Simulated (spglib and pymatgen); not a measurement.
A powder of ZnS is trigonal.

Simulated powder pattern, Cu Kα, λ = 1.54184 Å (kinematic, ideal powder, no thermal factors, no anomalous dispersion; the 18 strongest lines at most, above 1 %, up to 2θ = 90°):

```json
[
 {"2θ (°)": "27.44", "I/Imax (%)": "11"},
 {"2θ (°)": "27.58", "I/Imax (%)": "22"},
 {"2θ (°)": "28.05", "I/Imax (%)": "90"},
 {"2θ (°)": "28.41", "I/Imax (%)": "14"},
 {"2θ (°)": "28.43", "I/Imax (%)": "80"},
 {"2θ (°)": "28.61", "I/Imax (%)": "21"},
 {"2θ (°)": "29.24", "I/Imax (%)": "27"},
 {"2θ (°)": "29.70", "I/Imax (%)": "12"},
 {"2θ (°)": "31.27", "I/Imax (%)": "10"},
 {"2θ (°)": "33.09", "I/Imax (%)": "13"},
 {"2θ (°)": "46.69", "I/Imax (%)": "34"},
 {"2θ (°)": "46.89", "I/Imax (%)": "100"},
 {"2θ (°)": "49.52", "I/Imax (%)": "15"},
 {"2θ (°)": "55.53", "I/Imax (%)": "12"},
 {"2θ (°)": "55.75", "I/Imax (%)": "67"},
 {"2θ (°)": "56.50", "I/Imax (%)": "10"},
 {"2θ (°)": "86.97", "I/Imax (%)": "11"},
 {"2θ (°)": "87.12", "I/Imax (%)": "16"}
]
```

Question: Assign Miller indices and find the cell.

Answer: Centring R, a = b = 3.8754 Å, c = 169.5082 Å, α = β = 90.00°, γ = 120.00°. Lines: 27.44° (1 0 -1 13), 27.58° (0 1 -1 14), 28.05° (0 1 -1 17), 28.41° (1 0 -1 19), 28.43° (0 0 0 54), 28.61° (0 1 -1 20), 29.24° (0 1 -1 23), 29.70° (1 0 -1 25), 31.27° (1 0 -1 31), 33.09° (1 0 -1 37), 46.69° (0 1 -1 71), 46.89° (1 1 -2 0), 49.52° (0 1 -1 77), 55.53° (2 0 -2 17), 55.75° (1 1 -2 54), 56.50° (1 0 -1 91), 86.97° (1 2 -3 71), 87.12° (3 0 -3 0). The structure behind the pattern has space group R3m, hexagonal axes (No. 160); the lines alone need not fix it.

Coordinates from mp-1202182 of the Materials Project (computed, not measured). Analysis: spglib and pymatgen, 0.01 Å.
